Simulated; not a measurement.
MgF$_{2}$ (rutile, P4_2/mnm) under volume change, plane-wave PAW LDA, shape and atoms relaxed at each volume.

```csv
V (Å³/atom),E − E(relaxed) (meV/atom),P (GPa),gap on the k-mesh (eV)
9.492,34.8,12.96,7.77
9.805,14.6,7.91,7.53
10.118,3.5,3.62,7.30
10.431,0.0,-0.01,7.08
10.744,3.1,-3.09,6.88
11.056,11.8,-5.69,6.69
11.369,25.1,-7.88,6.51
```

**Question.** What does a third-order Birch–Murnaghan fit give for V₀, B₀ and B′?

**Answer.** V₀ = 10.43 Å³/atom, B₀ = 111 GPa, B′ = 4.5.

**Question.** How does the gap respond to pressure near equilibrium?

**Answer.** dE_g/d ln V ≈ -7.0 eV, so dE_g/dP = −(dE_g/d ln V)/B₀ ≈ 63 meV/GPa (for the gap sampled on this mesh).

The LDA relaxation kept the symmetry of its start.

Potentials: the earlier of the program's two PAW sets. The files were generated under PBE; for other functionals the program regenerates the frozen cores, and for LDA and PBEsol the local potential too.
